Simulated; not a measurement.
LiNbSe₂ in space group P6_3/mmc (No. 194; Se on 4f, Nb on 2b, Li on 2a) under volume change, plane-wave PAW PBE+D3(BJ), shape and atoms relaxed at each volume.

```tsv
V (Å³/atom)	E − E(relaxed) (meV/atom)	P (GPa)
15.751	40.6	9.14
16.271	17.0	5.55
16.790	4.0	2.54
17.309	0.0	0.00
17.829	3.6	-2.13
18.348	13.5	-3.93
18.867	28.7	-5.43
```

### Question
What does a third-order Birch–Murnaghan fit give for V₀, B₀ and B′?

### Answer
V₀ = 17.31 Å³/atom, B₀ = 77.4 GPa, B′ = 4.7.

The cell is a constructed one: a structure type filled with these elements; the Crystallography Open Database copy checked does not list it. Whether it is the stable phase at ambient conditions was not checked. The cell was relaxed with PBE+D3(BJ) under the symmetry of its start; of distortions, only those at the zone centre were tested. The run is not spin-polarised.

Potentials: the later of the program's two PAW sets.
